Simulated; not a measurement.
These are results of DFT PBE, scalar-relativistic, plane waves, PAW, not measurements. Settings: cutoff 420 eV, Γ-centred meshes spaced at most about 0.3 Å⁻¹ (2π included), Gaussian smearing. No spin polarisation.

These are static total energies at zero pressure.

Two forms of ScTeI were relaxed alike.

A.

```
CELL_PARAMETERS angstrom
4.13809 0.00000 0.00000
-2.06905 3.58370 0.00000
0.00000 0.00000 7.50586
ATOMIC_POSITIONS crystal
Sc 0.00000 0.00000 0.31867
Te 0.33333 0.66667 0.11167
I 0.66667 0.33333 0.56965
```

B.

```
CELL_PARAMETERS angstrom
5.15740 0.00000 0.00000
0.00000 5.15740 0.00000
0.00000 0.00000 8.57966
ATOMIC_POSITIONS crystal
Sc 0.00000 0.00000 0.00000
Sc 0.50000 0.50000 0.00000
Te 0.50000 0.00000 0.83309
Te 0.00000 0.50000 0.16691
I 0.50000 0.00000 0.25845
I 0.00000 0.50000 0.74155
```

Task: Which would you expect to be lower, and how large is the difference?

Result: A is lower, by 261 meV/atom. A has space group P3m1 (No. 156), 37.1 Å³/atom and a gap of 1.32 eV on its mesh; B has space group P4/nmm (No. 129), 38.0 Å³/atom and a gap of 0.44 eV. Counting I or Te atoms around Sc (for each partner element, those within 1.25 times its shortest distance or 1.15 times the sum of covalent radii, where it is the nearest in units of that sum or under 1.3; a plus sign parts groups by distance over the sum of covalent radii), A has Sc 6 and B has Sc 4+4. In A, around Sc lie 3 Te at 2.85 Å and 3 I at 3.04 Å; Te has 3 Sc at 2.85 Å; I is surrounded by 3 Sc at 3.04 Å. In B, Sc has 4 Te at 2.95 Å, 4 I at 3.40 Å and 4 Sc at 3.65 Å; Te has 4 Sc at 2.95 Å and 5 I at 3.65–3.73 Å; I is surrounded by 4 Sc at 3.40 Å and 5 Te at 3.65–3.73 Å. Both come from invented guesses. Shaken at random and relaxed again, A came back. Checks on A: no imaginary mode on a 2×2×1 q mesh.

No dispersion correction is applied, so the spacing and binding between layers, chains or molecules are poorly described (P3m1, P4/nmm), and this can change margins and order among such cells. These runs have no spin–orbit coupling, which can matter for I and Te. Kohn–Sham gaps at this level usually fall short of measured ones. The missing spin–orbit coupling can work the other way here. Cells without such a test can be saddle points.
